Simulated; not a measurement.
NaAuO$_{2}$:
```
CELL_PARAMETERS angstrom
      3.31557     1.50702     0.00000
     -3.31557     1.50702     0.00000
     -2.98113     0.00000     5.37230
ATOMIC_POSITIONS crystal
  Na 0.50000 0.50000 0.50000
  Au 0.50000 0.50000 0.00000
  O  0.09020 0.90980 0.24606
  O  0.90980 0.09020 0.75394
```

Relaxed with PBEsol.

Give charges and volumes of the independent atoms from Bader basins, DFT-PBEsol with PAW potentials.



| atom | Bader charge (e) | Bader volume (Å³) |
|---|---|---|
| Na1 | +0.87 | 8.3 |
| Au2 | +1.02 | 18.1 |
| O3 | -0.94 | 13.7 |

Space group C2/m. The workflow started from a Materials Project entry (that database holds measured and hypothetical structures alike); the Crystallography Open Database copy checked does not list it. Whether it is the stable phase at ambient conditions was not checked. The PBEsol relaxation kept the symmetry of its start; whether a distortion lowers the energy is not shown. Scalar-relativistic: spin–orbit coupling is off unless named, which matters more the heavier the elements.

Potentials: the later of the program's two PAW sets.
